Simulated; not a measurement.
# Energy ranking of B2O3 structures

Computed with an electronic-structure code, DFT PBE, scalar-relativistic, plane waves, PAW. All cells share a 420 eV cutoff and Γ-centred k meshes spaced at most about 0.3 Å⁻¹ (about 0.25 or finer for metals, 2π included). No spin polarisation.

Formation energies are uncorrected and refer to the elements' standard structures at the same level (O₂ as a molecule).

Temperature and zero-point effects are left out. Larger cells and other orderings weren't all tried, so the list isn't exhaustive. No dispersion correction is applied, so the spacing and binding between layers, chains or molecules are poorly described (R-3c, P-3m1, P4/mbm, P4/mmm), and this can change margins and order among such cells. Kohn–Sham gaps at this level usually fall short of measured ones.

Invented guesses and database cells were relaxed alike, and ends that match in structure were merged. ΔE counts from the first row. Coordination counts O atoms around B (those within 1.25 times the shortest such distance or 1.15 times the sum of covalent radii; a plus sign parts nearer from farther groups; the shortest distance is added where it is long for a bond; a slash parts the counts of unlike sites). The ends were matched against large subsets of the Crystallography Open Database and the Materials Project, so a missing match doesn't prove that a structure is unreported.

```tsv
#	reached from	type and space group	atoms	Å³/atom	coordination	ΔE (meV/atom)	gap on mesh (eV)	in databases
1	a relaxed cell, shaken at random and relaxed again	C2 (No. 5)	10	14.6	B 3	0	6.10	no match
2	a Materials Project cell	P3_121 (No. 152)	15	10.0	B 3	2	6.29	Materials Project, matches COD
3	corundum type (R-3c)	R-3c (No. 167)	10	12.5	B 3	17	5.04	no match
4	a cell as deposited in COD	Cmc2_1 (No. 36)	10	7.7	B 4	33	8.38	COD
5	a relaxed cell, shaken at random and relaxed again	Cc (No. 9)	20	21.0	B 3	42	5.44	no match
6	3-connected net, bridging atoms on its edges	P4_2/mmc (No. 131)	20	26.2	B 3	62	4.93	no match
7	3-connected net, bridging atoms on its edges	I4_132 (No. 214)	10	22.6	B 3	76	5.49	no match
8	3-connected net, bridging atoms on its edges	I4_1/amd (No. 141)	10	18.1	B 3	116	4.75	no match
9	A-type sesquioxide type (P-3m1)	P-3m1 (No. 164)	5	7.8	B 3+3	917	3.72	no match
10	Th3Ga2 type (P4/mbm)	P4/mbm (No. 127)	10	7.9	B 2	1425	0.00	no match
11	random cell	P4/mmm (No. 123)	5	10.1	B 2/4 from 1.8 Å	1947	0.00	no match
```

The first two are tied within the noise. The first: Space group C2 (No. 5), monoclinic, a = 7.616 Å, b = 8.336 Å, c = 4.977 Å, β = 112.6°. B on its first site has 3 O at 1.37–1.38 Å; B on its second site has 3 O at 1.37–1.38 Å; O on a site of symmetry 2 is surrounded by 2 B at 1.37 Å; around O on a site of symmetry 1 lie 2 B at 1.37 Å; around O on a second site of symmetry 1 lie 2 B at 1.37–1.38 Å; 1 more site not described. Its energy over the elements is −2.369 eV/atom. Whether it is stable depends on the other phases of the system, which aren't compared here. The Crystallography Open Database (COD) lists a cell that the form in P3_121 (No. 152) matches; that form lies 2 meV/atom higher at this level, which the functional's error, temperature or pressure may reverse in nature.

```cif
data_structure
_symmetry_space_group_name_H-M 'C2'
_symmetry_Int_Tables_number 5
_cell_length_a 7.6156
_cell_length_b 8.3361
_cell_length_c 4.9769
_cell_angle_alpha 90.000
_cell_angle_beta 112.583
_cell_angle_gamma 90.000
_cell_volume 291.73
loop_
_atom_site_label
_atom_site_type_symbol
_atom_site_symmetry_multiplicity
_atom_site_Wyckoff_symbol
_atom_site_fract_x
_atom_site_fract_y
_atom_site_fract_z
_atom_site_occupancy
B1 B 4 c 0.82207 0.12572 0.43469 1
B2 B 4 c 0.62536 0.87604 0.25552 1
O1 O 2 b 0.50000 0.56208 0.50000 1
O2 O 4 c 0.66536 0.03644 0.27641 1
O3 O 4 c 0.28973 0.77911 0.50707 1
O4 O 2 a 0.50000 0.80900 0.00000 1
```

The second: Space group P3_121 (No. 152), trigonal, a = 4.405 Å, c = 8.887 Å. B is surrounded by 3 O at 1.37–1.38 Å; O on a site of symmetry 1 is surrounded by 2 B at 1.38 Å; O on a site of symmetry 2 is surrounded by 2 B at 1.37 Å. Counting O atoms around B, the first and the second both have B 3. Shaken at random and relaxed again, row 6 falls into row 5, 20 meV/atom lower, so it is a saddle point or a shallow minimum. Shaken at random and relaxed again, row 7 falls into row 1, 76 meV/atom lower, so it is a saddle point or a shallow minimum. Cells without such a test can be saddle points.
